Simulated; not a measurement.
A starting guess for Ge$_{2}$W:

```
CELL_PARAMETERS angstrom
      0.00000     4.24122     4.38661
      2.46252     0.00000     4.38661
      2.46252     4.24122     0.00000
ATOMIC_POSITIONS crystal
  Ge 0.66350 0.33650 0.66350
  Ge 0.33650 0.66350 0.33650
  Ge 0.58650 0.91350 0.58650
  Ge 0.91350 0.58650 0.91350
  W  0.00000 0.00000 0.00000
  W  0.25000 0.25000 0.25000
```

Q: What pressure and largest force component does PBE in a plane-wave PAW code find here?

A: 4.1 GPa and 0.02 eV/Å.

Q: Cell and atoms are relaxed under the start's symmetry. What changes?

A: The volume grows by 1.5 % and the energy changes by -20 meV/atom; space group Fddd. Structure at the end of this first relaxation, on a coarse k-mesh:
```
CELL_PARAMETERS angstrom
      0.00000     4.17706     4.61673
      2.41024     0.00000     4.61673
      2.41024     4.17706     0.00000
ATOMIC_POSITIONS crystal
  Ge 0.66476 0.33524 0.66476
  Ge 0.33524 0.66476 0.33524
  Ge 0.58524 0.91476 0.58524
  Ge 0.91476 0.58524 0.91476
  W  0.00000 0.00000 0.00000
  W  0.25000 0.25000 0.25000
```

A made-up cell: these elements were put on the sites of a structure type; neither database checked (COD, Materials Project) lists it. COD files the formula under space group No. 139, so this cell is another polymorph or a model. Whether it is the stable phase at ambient conditions was not checked. The cell was relaxed with PBE under the symmetry of its start; whether a distortion lowers the energy is not shown. The run is not spin-polarised. Scalar-relativistic: spin–orbit coupling is off unless named, which matters more the heavier the elements.

Potentials: the later of the program's two PAW sets.
